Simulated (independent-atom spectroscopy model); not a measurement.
Line intensities are computed for a thin foil, without absorption or detector efficiency. Only a fixed set of main lines is modelled (Kα, Kβ; from Sc Lℓ, Lη, Lα, Lβ1-4,6,15, Lγ1-3; from Gd Mα and Mβ, which are rough), and Siegbahn partners within 80 eV are merged at their weighted mean. Lines under 0.5 % are left out. Conditions: 120 keV beam, spectrum up to 20 keV.

Q: Every element of the compound shows at least one peak. Which elements are present, and in what ratio?

```csv
energy (keV),relative intensity
0.884,5.6
0.907,2.0
1.012,100.0
1.035,38.9
1.107,5.2
1.239,61.8
1.272,24.0
5.546,3.7
6.269,89.5
6.284,1.1
6.940,7.6
6.977,39.3
7.097,10.7
7.116,0.87
7.367,15.1
8.105,6.9
8.413,4.5
8.631,84.5
9.572,11.6
```

In this model the signal per atom, relative to the largest, is 1.00 for the peak at 1.012, 0.895 for the peak at 6.269.

A: TbZn. Assignments: 0.884 Zn Lℓ, 0.907 Zn Lη, 1.012 Zn Lα1,2, 1.035 Zn Lβ1, 1.107 Zn Lβ3,4, 1.239 Tb Mα1,2, 1.272 Tb Mβ, 5.546 Tb Lℓ, 6.269 Tb Lα1,2, 6.284 Tb Lη, 6.940 Tb Lβ4, 6.977 Tb Lβ1, 7.097 Tb Lβ3, 7.116 Tb Lβ6, 7.367 Tb Lβ2,15, 8.105 Tb Lγ1, 8.413 Tb Lγ2,3, 8.631 Zn Kα1,2, 9.572 Zn Kβ1,3. Intensity over signal per atom gives Zn 100.0/1.00 ≈ 100, Tb 89.5/0.895 ≈ 100, in the ratio 1 : 1.
